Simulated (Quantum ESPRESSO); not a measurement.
# Computed records: Al$_{4}$NO$_{4}$F (made-up cell), SiPO$_{3}$F$_{3}$ (made-up cell, one site empty)

Calculation on a made-up crystal cell, not a measurement, rerun at a higher cutoff and a denser mesh: periodic Kohn-Sham density functional theory in plane waves with PseudoDojo standard norm-conserving scalar-relativistic pseudopotentials, each functional with its own files (v0.5 for PBE, v0.4.1 for LDA and PBEsol), no spin polarisation, no spin-orbit coupling, atoms not relaxed, stress positive in tension, energies less a fixed whole-eV offset for each atom's element; levels are Kohn-Sham levels at fractions of this cell's reciprocal vectors, counted from the reference band (half the neutral cell's valence electrons, rounded up) at Gamma; error bars give the change to or from the runs named with them, not the error of the files; each bar is the largest change over components, and at least 0.002 eV, 0.002 eV per angstrom or 0.02 GPa; no dispersion term; energies are for the whole cell, and the offsets were chosen from early runs and are not element reference energies; machines and their load varied, so run times do not measure scaling. Program: Quantum ESPRESSO 7.5.

Common to all runs: functional pbe; cutoff 1437 eV; fermi dirac smearing 0.025 eV; scf tolerance 1e-07 eV; electrons removed 0; run command mpirun -np 4 pw.x -nk 4 -in in.

(1) Al$_{4}$NO$_{4}$F (made-up cell)

```
Al4NO4F
1.0
      2.4767     1.4818     4.5238
     -2.4432     1.4722     4.5083
      0.0085    -2.8338     4.4779
Al O N O F O
4 1 1 1 1 2
Direct
  0.36171 0.35249 0.33705
  0.16286 0.12888 0.14590
  0.63298 0.68935 0.61300
  0.86185 0.81146 0.88257
  0.58027 0.91734 0.24520
  0.28197 0.55015 0.90326
  0.94368 0.28075 0.50719
  0.44867 0.06374 0.76649
  0.74629 0.45364 0.04810
  0.04609 0.72708 0.47632
```

Settings of this run: lattice type corundum, run processor Intel Xeon, 2023 or later, virtual cores and k mesh 7 x 7 x 7, shifted by half a step.

The calculation gives: free energy less offsets 6.592 eV; scf iterations 13; smearing term minus ts 0 eV; pressure -4.739 GPa; stress xx 1.692 GPa; stress yy 5.618 GPa; stress zz 6.907 GPa; stress yz 10.73 GPa; stress xz -1.447 GPa; stress xy 2.208 GPa; reference band 24; error bar energy 0.002649 eV; error bar stress 0.02 GPa; error bar force 0.002 eV/Å; error bar next band up 0.002 eV; error bars from change from the looser run of this cell; wall time of scf and band steps on a shared machine 390.6 s.

Atoms:
```tsv
atoms element	atom site	atom energy offset (eV)
Al	1	-64
Al	2	-64
Al	3	-64
Al	4	-64
O	5	-452
N	6	-283
O	7	-452
F	8	-677
O	9	-452
O	10	-452
```

Forces:
```tsv
site	x (eV/Å)	y (eV/Å)	z (eV/Å)
1	-2.9	2.787	-2.438
2	-2.958	-1.921	2.795
3	4.851	-3.287	-1.65
4	2.46	1.887	1.622
5	-2.63	1.238	-0.172
6	-0.3183	-1.358	1.262
7	1.849	-1.29	0.5461
8	0.2955	1.175	-1.633
9	0.6106	-1.029	-0.1348
10	-1.259	1.797	-0.1977
```

Levels:
```tsv
level k point	next band up (eV)
Gamma	1.511
(1/2,1/2,1/2)	3.545
(0.15,0,0)	1.995
(0,0.15,0)	2.032
(0,0,0.15)	2.049
```

(2) SiPO$_{3}$F$_{3}$ (made-up cell, one site empty)

```
SiPO3F3
1.0
      5.0185     0.0008    -0.0255
     -2.5085     4.3150     0.0218
     -0.0283     0.0116     5.6464
P Si F O F O F
1 1 1 2 1 1 1
Direct
  -0.01495 0.45181 0.33228
  0.53368 0.54709 0.00804
  0.41326 0.27184 0.78177
  0.74034 0.14042 0.45766
  0.86047 0.58822 0.11693
  0.26186 0.41425 0.21634
  0.14827 0.72146 0.54163
  0.58171 0.84727 0.87733
```

Settings of this run: lattice type quartz, empty site 1, run processor AMD EPYC, older, virtual cores and k mesh 7 x 7 x 6, shifted by half a step.

Atoms:
```tsv
atoms element	atom site	atom energy offset (eV)
P	2	-189
Si	3	-115
F	4	-677
O	5	-452
O	6	-452
F	7	-677
O	8	-452
F	9	-677
```

## Withheld values
1. Give the missing stress xz for SiPO$_{3}$F$_{3}$ (made-up cell, one site empty) (entry 2).
2. SiPO$_{3}$F$_{3}$ (made-up cell, one site empty) (entry 2): stress zz?

Answers
1. 5.277 GPa
2. 15.8 GPa

Further results for SiPO$_{3}$F$_{3}$ (made-up cell, one site empty) (entry 2):

```
free energy less offsets                            : 23.24 eV
scf iterations                                      : 13
smearing term minus ts                              : 0 eV
pressure                                            : -8.119 GPa
stress xx                                           : -4.241 GPa
stress yy                                           : 12.79 GPa
stress yz                                           : 5.684 GPa
stress xy                                           : 0.2055 GPa
reference band                                      : 24
error bar energy                                    : 0.002459 eV
error bar stress                                    : 0.02001 GPa
error bar force                                     : 0.002 eV/Å
error bar next band up                              : 0.002 eV
error bars from                                     : change from the looser run of this cell
wall time of scf and band steps on a shared machine : 558.5 s
```

Forces:
```tsv
site	x (eV/Å)	y (eV/Å)	z (eV/Å)
2	-6.721	1.699	11.56
3	3.394	-1.599	-5.23
4	-0.7831	2.636	3.71
5	1.796	2.742	-4.23
6	-0.4488	-0.6155	-0.2133
7	2.793	-0.646	-1.68
8	-0.1133	-3.719	-5.312
9	0.08319	-0.4982	1.392
```

Levels:
```tsv
level k point	next band up (eV)
Gamma	0.9843
(1/2,1/2,1/2)	2.694
(0.15,0,0)	1.248
(0,0.15,0)	1.153
(0,0,0.15)	1.126
```
